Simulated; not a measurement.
Single points with r2SCAN, PAW, spin-restricted, at the geometries given.

**Question.** Rank them by formation energy per atom at these unrelaxed geometries, against the elements' usual phases, most negative first.
A.
OF2 (500 eV, 9×9×9 mesh on the cell that ran, as a rule the primitive one, cold 0.0196 eV)
Space group R-3m:H (No. 166). a = 2.659 Å, b = 2.659 Å, c = 28.614 Å, α = 90.00°, β = 90.00°, γ = 120.00°
```json
{"atom": "F", "site": "6c", "symmetry": "3m", "x": "0.3333", "y": "0.6667", "z": "0.9567"}
{"atom": "F", "site": "6c", "symmetry": "3m", "x": "0.3333", "y": "0.6667", "z": "0.7897"}
{"atom": "O", "site": "6c", "symmetry": "3m", "x": "0.6667", "y": "0.3333", "z": "0.7503"}
```
B.
HCl6 (500 eV, 7×7×7 mesh on the cell that ran, as a rule the primitive one, fermi-dirac 0.1 eV)
Space group R-3:H (No. 148). a = 5.938 Å, b = 5.938 Å, c = 16.269 Å, α = 90.00°, β = 90.00°, γ = 120.00°
```
atom  site  symmetry       x       y       z
   H    3a       -3.  0.0000  0.0000  0.0000
  Cl   18f         1  0.2950  0.2950  0.0800
```
C.
LaMgGa (500 eV, 5×5×7 mesh on the cell that ran, as a rule the primitive one, fermi-dirac 0.1 eV)
```cif
data_structure
_symmetry_space_group_name_H-M 'P-62m'
_symmetry_Int_Tables_number 189
_cell_length_a 7.5629
_cell_length_b 7.5629
_cell_length_c 4.5723
_cell_angle_alpha 90.000
_cell_angle_beta 90.000
_cell_angle_gamma 120.000
_cell_volume 226.49
loop_
_atom_site_label
_atom_site_type_symbol
_atom_site_symmetry_multiplicity
_atom_site_Wyckoff_symbol
_atom_site_fract_x
_atom_site_fract_y
_atom_site_fract_z
_atom_site_occupancy
Ga1 Ga 2 d 0.33333 0.66667 0.50000 1
Ga2 Ga 1 a 0.00000 0.00000 0.00000 1
Mg1 Mg 3 g 0.24155 0.00000 0.50000 1
La1 La 3 f 0.57834 0.00000 0.00000 1
```

**Answer.** C (-0.55 eV), B (0.88 eV), A (1.43 eV).

Origins: OF2, a known structure type with other elements, at an estimated volume; LaMgGa, a database entry at a rescaled volume; HCl6, a known structure type with other elements, at an estimated volume. Caveats for one or more cells: many states at the Fermi level without spin polarisation, so a magnetic state may lie lower; the Fermi level lies in a narrow band between gaps, which spin or distortion may split; the k mesh is coarse if the cell is a metal.

Cost: 3 timed runs behind this (inputs of 6 to 9 atoms) took 71 s to 4 min of wall time each, on one thread (processor not recorded). The program was a development build.
